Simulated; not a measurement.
# How YHg$_{2}$ stores the work of compression

These are results of DFT PBEsol, scalar-relativistic, plane waves, PAW, not measurements. (420 eV cutoff, 12×12×12 k-mesh, Gaussian smearing of 0.10 eV, no spin polarisation)

Starting point, cell and atoms relaxed:

```
Y Hg
1.0
     4.84159    0.00000    0.00000
    -2.42079    4.19294    0.00000
     0.00000    0.00000    3.39714
Y Hg
1 2
Cartesian
  0.0000 0.0000 0.0000
  0.0000 2.7953 1.6986
  2.4208 1.3976 1.6986
```

Cell and atoms were relaxed at each target pressure within the start's symmetry (P6/mmm), at zero temperature; other phases can be more stable under pressure. H = E + PV with P the target; E is the free energy at the smearing used, whose derivative the pressure is, per atom and counted from zero pressure. The mesh named is that at zero pressure; some other pressures ran on another.

Spin–orbit coupling is left out, which can shift energies with elements as heavy as these.

```tsv
P (GPa)	V (Å³/atom)	E − E0 (meV)	H − H0 (meV)
0	22.988	0.0	0.0
1	22.663	1.0	142.5
4	21.862	13.1	558.9
12	20.273	89.8	1608.2
25	18.577	282.8	3181.4
50	16.634	721.9	5913.0
90	14.888	1469.3	9832.2
```

Q: Thermodynamics gives dH/dP = V along a relaxed path. Integrate V over P by the trapezoid rule and compare with the computed enthalpies.

A: With 1 eV/Å³ = 160.22 GPa, each step adds the mean volume times ΔP / 160.22:
```
P (GPa)  ∫V dP (meV) H − H0 (meV) difference (meV)
      1        142.5         142.5               0.0
      4        559.3         558.9               0.4
     12       1611.3        1608.2               3.1
     25       3187.4        3181.4               6.0
     50       5934.5        5913.0              21.5
     90       9869.4        9832.2              37.2
```

V(P) curves upward, so the trapezoid rule runs high; integrating a smooth curve through the same points (P as a polynomial of degree 4 in ln V) puts that excess at about 43.3 meV at 90 GPa, against the 37.2 meV found. What is left comes from the shape of V(P) between points this far apart, and from the mesh, the smearing and the stress tolerance.

Q: At 90 GPa, how much of the enthalpy change is stored energy and how much is the PV term?

A: E rises by 1469 meV/atom and PV is 90 × 14.888 / 160.22 = 8363 meV/atom, so PV makes 85 % of ΔH. So between rival structures at high pressure a small difference in volume can outweigh the difference in energy: 1 % of this volume is worth 83.6 meV/atom at this pressure.

Q: What bulk modulus do the lowest pressures give, and how is the compression shared among the axes?

A: From the pressures that the runs reached, -1.03 GPa (23.347 Å³) and 0.98 GPa (22.663 Å³), B = −ΔP/Δln V = 2.01 / 0.0297 = 68 GPa, a mean over that range. The linear compressibilities −Δln(length)/ΔP are 1.96 along a, 1.96 along b, 10.85 along c (in TPa⁻¹). With fixed angles they add up to 1/B: 14.77 against 14.77. Softest: c, at 73 % of the volume change per axis.

Time and hardware: 8 of the runs behind this (inputs of 3 atoms) took 13 to 98 s of wall time each (median 57 s), on 1 to 2 threads of AMD EPYC 9R45 (Zen 5) or Arm Neoverse V1. For example: PBEsol cell relaxation, 13 s on 2 threads. Launch command of the longest: `dft run input.yaml --threads 1 --pin off --max-ram 2560MiB --backend cpu --events-out ev --progress --plain --runs-dir out`. The hosts were shared, and the program was a development build.
